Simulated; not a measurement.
**Is this Al₂GaN₃ stable against decomposition?**

All numbers below come from DFT PBE, scalar-relativistic, plane waves, PAW. All cells share a 420 eV cutoff and Γ-centred k meshes spaced at most about 0.3 Å⁻¹ (2π included). No spin polarisation.

Formation energies are uncorrected and refer to the elements' standard structures at the same level (N₂ as a molecule).

Temperature and zero-point effects are left out.

The competitors are the elements and 8 reference phases of this chemical system (from databases or known types: Al2GaN3, Al3Ga, Al3GaN4, AlGa3, AlGa3N4, AlGaN2, AlN, GaN), relaxed at the same level; other known phases may be missing.

The candidate was reached from: Al and Ga ordered on wurtzite sites.

```cif
data_structure
_symmetry_space_group_name_H-M 'P 1'
_symmetry_Int_Tables_number 1
_cell_length_a 5.4685
_cell_length_b 5.4685
_cell_length_c 5.1032
_cell_angle_alpha 90.000
_cell_angle_beta 90.000
_cell_angle_gamma 120.000
_cell_volume 132.16
loop_
_atom_site_label
_atom_site_type_symbol
_atom_site_fract_x
_atom_site_fract_y
_atom_site_fract_z
_atom_site_occupancy
Al1 Al 0.66880 0.00000 0.99726 1
Al2 Al 0.33120 0.33120 0.99726 1
Al3 Al 0.00000 0.66880 0.99726 1
Al4 Al 0.00000 0.00000 0.49864 1
Ga1 Ga 0.66667 0.33333 0.49852 1
Ga2 Ga 0.33333 0.66667 0.49852 1
N1 N 0.67553 0.00000 0.37155 1
N2 N 0.32447 0.32447 0.37155 1
N3 N 0.00000 0.67553 0.37155 1
N4 N 0.00000 0.00000 0.87386 1
N5 N 0.66667 0.33333 0.88702 1
N6 N 0.33333 0.66667 0.88702 1
```

**Question.** Where does it stand against these competitors?

**Answer.** Not stable. Its formation energy is -1.054 eV/atom. The lowest competing mixture at this composition is this:

```tsv
phase	space group	source	share of atoms	ΔE_f (eV/atom)
AlN	P6_3mc (No. 186)	COD	0.6667	-1.368
GaN	P6_3mc (No. 186)	Materials Project	0.3333	-0.443
```

The mixture lies at -1.060 eV/atom, and the candidate lies 6 meV/atom above it. The candidate matches no cell in the subsets of the Crystallography Open Database and the Materials Project at hand. That margin is within the range where metastable phases are often made. Checks: no imaginary mode on a 2×2×1 q mesh.
